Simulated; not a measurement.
Here is the system:

Relaxed hypothetical YSi (rock salt):

```
YSi
1.0
    0.00000     2.87174     2.87174
    2.87174     0.00000     2.87174
    2.87174     2.87174     0.00000
Si Y
1 1
Direct
  0.00000   0.00000   0.00000
  0.50000   0.50000   0.50000
```

In this cell atom 2 (Y, nearest neighbour Si at 2.872 Å; its periodic images, 4.1 Å or more away, move with it) is moved by s along Cartesian x, unit vector (1.000, 0.000, 0.000); all other atoms and the cell stay fixed.

All values below come from PBEsol (plane waves to 420 eV, PAW, scalar-relativistic). k mesh 11×11×11 (Γ-centred), Fermi-Dirac smearing 0.05 eV. E stands for the smeared free energy. Left out: 4 of 11 points, with atoms too close for the PAW data. With partly filled bands, energies and forces of such displacements shift with the k mesh and the smearing. YSi is run without spin polarisation. YSi was placed on the rocksalt prototype; in this space group it isn't among the measured cells at hand, so it is a hypothetical phase, unless it forms under other conditions. YSi was relaxed with its symmetry unable to fall. The zero of ΔE is the undisplaced structure.

The scan covers s from -0.516 to 0.516 Å in 7 points.

**Question.** Is this a single well or a double well?

**Answer.** A single well with its minimum at or next to zero displacement.

**Question.** Is the energy the same for equal positive and negative displacements?

**Answer.** Even: the same for both signs. With its periodic images moving along, the atom's site symmetry in this cell is m-3m.

**Question.** What is the energy change at s = 0.516 Å?

**Answer.** 1024 meV/cell.

**Question.** What force acts on the atom along the line at s = -0.516 Å?

**Answer.** 4.86 eV/Å.

**Question.** What is the force constant k = d²E/ds² of this move at s = 0?

**Answer.** 5.81 eV/Å².

(A displaced cell: forces are minus the slopes of the energy, force constants its curvatures, and phonons follow from these.)
